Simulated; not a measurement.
Given:

HfScTaN$_{3}$:
```
HfScTaN3
1.0
    3.14222     0.00000     0.00000
   -1.57111     2.72124     0.00000
    0.00000     0.00000     7.66846
Hf Sc Ta N
1 1 1 3
Direct
  0.00000   0.00000   0.99631
  0.33333   0.66667   0.33795
  0.66667   0.33333   0.66713
  0.66667   0.33333   0.16456
  0.00000   0.00000   0.50525
  0.33333   0.66667   0.82880
```

This is the PBEsol-relaxed structure.

All from plane-wave PAW PBEsol, unless another level is named. Estimate the electronic character.

metallic (no gap).

Give the formation energy from the elements (no fitted shifts).

-168 kJ/mol of atoms.

Give the density of states at the Fermi level.

0.28 states/eV per atom (mean over ±0.08 eV).

Space group P3m1. The start of the workflow was typed in or built on a structure type; neither database checked (COD, Materials Project) lists it. Its standing as an ambient phase is unchecked. Symmetry was held in the PBEsol relaxation; its stability against distortions is not shown here. The run is not spin-polarised. With an odd number of electrons in the cell and no spin polarisation, the count alone makes it a metal. The references are the lowest solids computed at this level, not always the standard phases (solids in place of the gases). Scalar-relativistic: spin–orbit coupling is off unless named, which matters more the heavier the elements.

Potentials: the later of the program's two PAW sets.
